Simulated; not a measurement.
GeS in space group Pnma (No. 62; Ge on 4c, S on 4c), the unnamed program at the r²SCAN level (PAW). The conduction-band minimum lies on the Γ–Z line, 72 % of the way from Γ, with 2 equivalent valleys. Second derivatives d²E/dk² of the lowest band at one valley (eV·Å²), along Cartesian directions:

| direction | d²E/dk² |
|---|---|
| [100] | 10.53 |
| [010] | 41.05 |
| [001] | 50.03 |
| [110] | 25.79 |
| [101] | 30.26 |
| [011] | 45.55 |

**Question.** Find the principal effective masses, the density-of-states mass and the conductivity mass.

**Answer.** Off-diagonal terms follow from H_xy = H[110] − (H_xx + H_yy)/2, and m*/mₑ = 7.620 eV·Å² over each eigenvalue: 0.15, 0.19, 0.72. One valley's DOS mass (m₁m₂m₃)^(1/3) = 0.27, conductivity mass 3/(Σ 1/mᵢ) = 0.22 mₑ.

**Question.** What effective density of states Nc follows at 300 K for parabolic valleys?

**Answer.** Nc = 2.509e19 × 2 × (0.27)^(3/2) ≈ 7.0e18 cm⁻³.

The cell was relaxed with r²SCAN under the symmetry of its start. The volume moved by 57 % from the start of the relaxation. Scalar-relativistic: spin–orbit coupling is off unless named, which matters more the heavier the elements.

Potentials: the later of the program's two PAW sets.

Edges and masses are those of Kohn–Sham bands, whose gap is no quasiparticle gap.
